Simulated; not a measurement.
**CaTi2P2O2, settings compared**

The input file (plane waves):

```yaml
crystal:
  lattice:
    - [2.60448383, 4.51109664, 0.0]
    - [-2.60448383, 4.51109664, 0.0]
    - [0.0, 0.0, 7.71289196]
  atoms:
    - { symbol: Ti, position: [0.6667, 0.6666, 0.7] }
    - { symbol: Ti, position: [0.3333, 0.3334, 0.3] }
    - { symbol: O, position: [0.6667, 0.6666, 0.45] }
    - { symbol: O, position: [0.3333, 0.3334, 0.55] }
    - { symbol: Ca, position: [0.0, 0.0, 0.0] }
    - { symbol: P, position: [0.6667, 0.6666, 0.25] }
    - { symbol: P, position: [0.3333, 0.3334, 0.75] }
  symmetry: { tolerance: 0.0003 }
kpoints:
  mp_grid: { grid: [4, 4, 3], shift: [0, 0, 0] }
magnetization:
  spin_polarized: false
scf:
  occupations: { method: fermi_dirac }
hamiltonian:
  pseudopotentials: { kind: paw }
  xc: r2scan
basis:
  ecutwfc: 500
output:
  forces: true
  stress: true
  eigenvalues: true
relax:
  max_steps: 40
  cell: {}
```

The command:

```bash
dft run input.yaml --threads 1 --pin off --max-ram 2560MiB --backend cpu --events-out ev --progress --plain --runs-dir out
```

Origin of the cell: a known structure type with other elements, at an estimated volume, so it need not be a known compound.

The smearing width isn't typed, so it takes its default of 0.1 eV.

Output of this run (shortened):

```
Warning: the atoms were moved onto the symmetric positions of the space group found under crystal.symmetry.tolerance 3.0e-4 (fractional; no operation is sought that the atoms, as they stand i […]
band count auto-derived: 37, from the close of a first SCF at 35 (N_el = 56.0; filled up to band 28; 35 by the electrons, moments and atoms)
Pseudopotentials: kind: paw
Pseudopotential: Ti, paw, valence charge 12, recommended cutoff 500 eV (meta_gga), Ti.paw
Pseudopotential: O, paw, valence charge 6, recommended cutoff 500 eV (meta_gga), O.paw
Pseudopotential: Ca, paw, valence charge 10, recommended cutoff 500 eV (meta_gga), Ca.paw
Pseudopotential: P, paw, valence charge 5, recommended cutoff 500 eV (meta_gga), P.paw
Functional definition: r2SCAN
  exchange = r2scan_x(k0 = k0, k1 = k1, a1 = a1)
  correlation = r2scan_c
Crystal: 7 atoms, lattice volume = 181.239 Å³
[… 17 lines left out …]
Initial density: superposition of atomic densities (neutral atoms: chi_scale 0, normalization atom), corrected by the library's trained network
Functional: x = r2scan, c = r2scan; τ floored in thin density (d = 2e-4 eV/Å³)
SCF iter   1: F=—  HF=-9483.900567 eV  Δρ=1.49e-2  dr2=4.38e-1  dr2_τ=2.92e-1
SCF iter   2: F=—  HF=-9483.978462 eV  Δρ=6.93e-3  dr2=5.33e-2  dr2_τ=1.65e-2
SCF iter   3: F=—  HF=-9483.971397 eV  Δρ=2.79e-3  dr2=1.52e-2  dr2_τ=9.46e-4
SCF iter   4: F=—  HF=-9483.970585 eV  Δρ=1.06e-3  dr2=2.68e-3  dr2_τ=4.01e-5
SCF iter   5: F=—  HF=-9483.970474 eV  Δρ=2.37e-4  dr2=1.21e-4  dr2_τ=7.95e-6
[… 2 lines left out …]
SCF iter   8: F=—  HF=-9483.970552 eV  Δρ=1.08e-5  dr2=1.88e-7  dr2_τ=1.60e-8
SCF iter   9: F=-9483.970552 eV  HF=-9483.970552 eV  Δρ=4.35e-6  dr2=5.46e-8  dr2_τ=1.57e-9
SCF iter   1: F=—  HF=-9483.970518 eV  Δρ=9.57e-6  dr2=8.76e-8  dr2_τ=1.33e-8
SCF iter   2: F=—  HF=-9483.970552 eV  Δρ=1.03e-5  dr2=1.34e-7  dr2_τ=1.71e-8
SCF iter   3: F=-9483.970552 eV  HF=-9483.970552 eV  Δρ=4.98e-6  dr2=2.92e-8  dr2_τ=3.22e-9
relax step   1: F+E_penalty+E_count = -9483.970552 eV  Δ(F+E_penalty+E_count) = +0.000e0 eV  max|allowed force component| = 4.954e0 eV/Å  Δτ_max = 0.0000 Å  P = -8.563 GPa  Ω = 181.239 Å³  (1 […]
relax step   2: F+E_penalty+E_count = -9485.801116 eV  Δ(F+E_penalty+E_count) = -1.831e0 eV  max|allowed force component| = 3.778e0 eV/Å  Δτ_max = 0.0752 Å  P = -8.179 GPa  Ω = 161.235 Å³  en […]
relax step   3: F+E_penalty+E_count = -9487.364008 eV  Δ(F+E_penalty+E_count) = -1.563e0 eV  max|allowed force component| = 1.493e0 eV/Å  Δτ_max = 0.0804 Å  P = -5.876 GPa  Ω = 143.360 Å³  en […]
relax step   4: F+E_penalty+E_count = -9488.029148 eV  Δ(F+E_penalty+E_count) = -6.651e-1 eV  max|allowed force component| = 5.168e-1 eV/Å  Δτ_max = 0.0530 Å  P = -0.937 GPa  Ω = 127.647 Å³ […]
relax step   5: F+E_penalty+E_count = -9488.072710 eV  Δ(F+E_penalty+E_count) = -4.356e-2 eV  max|allowed force component| = 3.044e-1 eV/Å  Δτ_max = 0.0673 Å  P = +0.941 GPa  Ω = 124.016 Å³ […]
[… 15 lines left out …]
relax step  21: F+E_penalty+E_count = -9492.829147 eV  Δ(F+E_penalty+E_count) = -9.024e-2 eV  max|allowed force component| = 8.669e-2 eV/Å  Δτ_max = 0.0000 Å  P = +1.040 GPa  Ω = 102.456 Å³  stress off target by 3.10e0 GPa […]
relax step  22: F+E_penalty+E_count = -9492.844393 eV  Δ(F+E_penalty+E_count) = -1.525e-2 eV  max|allowed force component| = 8.957e-3 eV/Å  Δτ_max = 0.0106 Å  P = +0.153 GPa  Ω = 103.135 Å³ […]
relax step  23: F+E_penalty+E_count = -9492.844963 eV  Δ(F+E_penalty+E_count) = -5.700e-4 eV  max|allowed force component| = 1.829e-2 eV/Å  Δτ_max = 0.0024 Å  P = +0.040 GPa  Ω = 103.211 Å³ […]
relax step  24: F+E_penalty+E_count = -9492.844980 eV  Δ(F+E_penalty+E_count) = -1.689e-5 eV  max|allowed force component| = 3.913e-3 eV/Å  Δτ_max = 0.0007 Å  P = -0.013 GPa  Ω = 103.240 Å³ […]
relax step  25: F+E_penalty+E_count = -9492.845368 eV  Δ(F+E_penalty+E_count) = -3.875e-4 eV  max|allowed force component| = 3.700e-3 eV/Å  Δτ_max = 0.0000 Å  P = -0.014 GPa  Ω = 103.240 Å³  stress off target by 2.07e-2 GPa […]
SCF 26 converged in 7 iterations: F = -9492.845368 eV  dr2 = 1.64e-11
basis re-selected at this cell: Δ(F+E_penalty+E_count) = -3.875e-4 eV, ΔP = -0.001 GPa vs the last step (what re-selecting the basis moved, of the pressure what is left beyond the Pulay corre […]
SCF converged after 7 iterations
Free energy (F): -9492.845368 eV
Harris-Foulkes:  -9492.845368 eV  (|F-HF|=9.09e-12)
Internal energy: -9492.811309 eV  (E = F + TS)
E sigma→0 (E₀):  -9492.828338 eV
Entropy (-TS):   -0.034059 eV (-4.866 meV/atom)
Fermi energy:    10.772686 eV
--- Per-component energies (eV) ---
  E_band       = -494.643081
  E_kinetic    = 1319.786822
  E_local      = -4729.792660  (includes V_loc(G=0)·N_el)
  E_nonlocal   = 237.132112
  E_hartree    = 1971.109335
  E_xc         = -590.387310
  E_vxc        = -806.269344  (∫ρ·V_xc dr)
  E_paw        = -4446.326429  (= ΣΔE_a)
  E_vpaw       = -506.752910  (= ΣTr[D̂ρ^β])
  E_aug_tail   = 0.002104  (compensation charges beyond the density's cutoff)
  E_vtau       = 49.032328  (kinetic-family band-sum trace: ∫τ·v_τ [+ j·A + Jᵃ·Aᵃ] dr)
  E_ewald      = -3253.362138
  E_core_change = -0.973146  (= ΣΔE_core)
  E_smearing   = -0.034059  (= −TS)
  Σ components = -9492.845368   (vs F -9492.845368, Δ=0.00e0)
--- Forces (eV/Å), atoms counted from 1 ---
  atom   1  Ti     0.000000    -0.000000    -0.003700
  atom   2  Ti     0.000000     0.000000     0.003700
  atom   3  O     -0.000000     0.000000    -0.001823
  atom   4  O      0.000000    -0.000000     0.001823
  atom   5  Ca    -0.000000     0.000000     0.000000
  atom   6  P      0.000000     0.000000    -0.000959
  atom   7  P     -0.000000    -0.000000     0.000959
  max |Σ_I F_I| component: 2.54e-17 eV/Å
--- Stress (GPa, compression-positive) ---
       -0.010586       0.000000      -0.000000
        0.000000      -0.010586       0.000000
       -0.000000       0.000000      -0.020667
  P = ⅓ Tr σ = -0.0139 GPa (-0.139 kbar)
--- Relaxed structure (23 steps of the walk, 23 accepted, 2 SCFs on fresh bases) ---
  F+E_penalty+E_count = -9492.845368 eV   max|allowed force component| = 3.700e-3 eV/Å   (the final SCF, on the basis selected at the relaxed cell)
  cell:  # Å, volume = 103.2398 Å³
    - [1.699977, 2.944447, -1.970e-18]
    - [-1.699977, 2.944447, 1.970e-18]
    - [-5.835e-18, 0.0, 10.312647]
  atoms:
    - { symbol: Ti, position: [0.666667, 0.666667, 0.641261] }
    - { symbol: Ti, position: [0.333333, 0.333333, 0.358739] }
    - { symbol: O, position: [0.666667, 0.666667, 0.434651] }
    - { symbol: O, position: [0.333333, 0.333333, 0.565349] }
    - { symbol: Ca, position: [0.0, 0.0, 0.0] }
    - { symbol: P, position: [0.666667, 0.666667, 0.197666] }
    - { symbol: P, position: [0.333333, 0.333333, 0.802334] }
```

The same input was run again with these changes:

1. `scf.occupations.method` fermi_dirac → cold; `scf.occupations.width` default → 0.15
2. `kpoints.mp_grid.shift` [0, 0, 0] → [0.5, 0.5, 0.5]; `relax.f_tol` default → 0.005; `relax.max_displacement` default → 0.1
3. `scf.convergence.dr2_threshold` default → 1.0e-05
4. `kpoints.mp_grid.grid` [4, 4, 3] → [6, 6, 4]

| run | end | SCF iterations | volume (Å³/atom) | max force component (eV/Å) | moment (μB) | ΔE(σ→0) (meV/atom) |
| --- | --- | --- | --- | --- | --- | --- |
| base | converged | 200 | 14.75 | 0.004 | – | 0 |
| 1 | converged | 206 | 14.75 | 0.001 | – | -0.55 |
| 2 | cut by time | 248 | – | – | – | – |
| 3 | converged | 158 | 14.75 | 0.001 | – | 0.00 |
| 4 | cut by time | 148 | – | – | – | – |

Energies are compared only where functional, datasets, charge and starting cell are the same.

Caveats of the base run: no moments, though an odd count or open d shells may carry them; the k mesh is coarse if the cell is a metal; the relaxation held the start's symmetry, so the end may be a saddle point.

Run 3: the SCF threshold is loose for forces.

Time of the base run: 5.1 min on 1 thread of Intel(R) Xeon(R) Platinum 8488C (Sapphire Rapids), on a shared host, peak memory 0.94 GiB, from the program's own first density.
